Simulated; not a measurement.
hypothetical ZnSe (space group Pnma)

```
ZnSe
1.0
    7.53043     0.00000     0.00000
    0.00000     4.14550     0.00000
    0.00000     0.00000     6.95816
Zn Se
4 4
Direct
  0.65521   0.75000   0.40412
  0.84479   0.25000   0.90412
  0.34479   0.25000   0.59588
  0.15521   0.75000   0.09588
  0.31699   0.75000   0.39936
  0.18301   0.25000   0.89936
  0.68301   0.25000   0.60064
  0.81699   0.75000   0.10064
```

This relaxed cell (volume V₀) is scaled evenly in all directions, its shape held. The atoms relax within the cell's symmetry.

Level of theory: PBE (plane waves to 420 eV, PAW, scalar-relativistic). k mesh 5×8×5 (Γ-centred), Fermi-Dirac smearing 0.05 eV. E stands for the smeared free energy. Stress and pressure are positive under compression. ZnSe was placed on the given prototype; in this space group it isn't among the measured cells at hand, so it is a hypothetical phase, unless it forms under other conditions; the measured ambient cells at hand have space group No. 186 or 216. ZnSe was relaxed with its symmetry unable to fall. ΔE is measured from the relaxed starting cell.

What ΔE (eV/atom) and P (GPa) does the calculation give at V/V₀ = 0.940, 0.952, 0.976, 0.988, 1.036, 1.048?


| V/V₀ | ΔE (eV/atom) | P (GPa) |
|---|---|---|
| 0.940 | 0.0133 | 2.57 |
| 0.952 | 0.0086 | 2.11 |
| 0.976 | 0.0021 | 1.06 |
| 0.988 | 0.0006 | 0.55 |
| 1.036 | 0.0045 | -1.43 |
| 1.048 | 0.0078 | -1.86 |

(A scan under strain: stresses follow from slopes of the energy per volume, elastic moduli from its curvatures.)
